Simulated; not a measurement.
Problem. Each is relaxed and computed with DFT-PBEsol with PAW potentials. Which is the only one with a gap?
A. Si2Mo3, P4/mbm (Si on 4g, Mo on 2a, Mo on 4h)
B. SrMoO4, I4_1/a (Sr on 4a, Mo on 4b, O on 16f)
C. MoP, P-6m2 (Mo on 1a, P on 1f)
D. SrCu2Si2, I4/mmm (Cu on 4d, Si on 4e, Sr on 2a)

Solution. B, SrMoO4, I4_1/a (Sr on 4a, Mo on 4b, O on 16f). SrMoO4: gap 3.72 eV (direct); MoP: metal; SrCu2Si2: metal; Si2Mo3: metal. Standing as an ambient phase not checked: SrMoO4, I4_1/a (Sr on 4a, Mo on 4b, O on 16f); SrCu2Si2, I4/mmm (Cu on 4d, Si on 4e, Sr on 2a); Si2Mo3, P4/mbm (Si on 4g, Mo on 2a, Mo on 4h). All cells were relaxed under the symmetry of their starts (and spin orders); stability against distortions was not tested throughout. Rows with no word on spin ran without spin polarisation. Spin–orbit coupling is left out wherever it is not named.

Potentials: the later of the program's two PAW sets.
